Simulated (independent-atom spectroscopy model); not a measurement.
X-ray fluorescence of KLaMgWO₆

Material: KLaMgWO₆, density 6.273 g/cm³ (from a DFT-relaxed cell). Simulated primary fluorescence of a thick homogeneous sample (Sherman equation, xraylib cascade cross sections); no secondary enhancement or detector response. Only a fixed set of main lines is modelled (Kα, Kβ; from Sc Lℓ, Lη, Lα, Lβ1-4,6,15, Lγ1-3; from Gd Mα and Mβ, which are rough), and Siegbahn partners within 80 eV are merged at their weighted mean. Lines under 1 keV or 0.3 % are left out.

Conditions: 8.048 keV photons, incidence 45°, take-off 45° from the surface.

```
energy (keV)  assignment  relative intensity  depth (μm)
       1.773     W Mα1,2                 4.3        0.58
       1.834        W Mβ                 1.3        0.54
       3.313     K Kα1,2                19.2         1.1
       3.590     K Kβ1,3                 2.6         1.3
       4.121       La Lℓ                 3.1         1.5
       4.529       La Lη                 1.4         1.8
       4.649    La Lα1,2               100.0         1.9
       5.042      La Lβ1                62.6         2.2
       5.062      La Lβ4                 7.7         2.2
       5.143      La Lβ3                12.2         2.2
       5.212      La Lβ6                 1.1         2.3
       5.384   La Lβ2,15                20.8         2.4
       5.792      La Lγ1                10.6         2.2
       6.069    La Lγ2,3                 4.5         2.2
```

The depth is the 1/e sampling depth of each line in this geometry.

**Question.** How do the shares of the listed intensity compare with the atomic fractions?

**Answer.** La: 89.1 % of the intensity, 10.0 % of the atoms; K: 8.7 % of the intensity, 10.0 % of the atoms; W: 2.3 % of the intensity, 10.0 % of the atoms. Excitation, fluorescence yield and absorption in the matrix differ from line to line. No peak is listed for Mg, O (not excited, outside the range or under the cut).
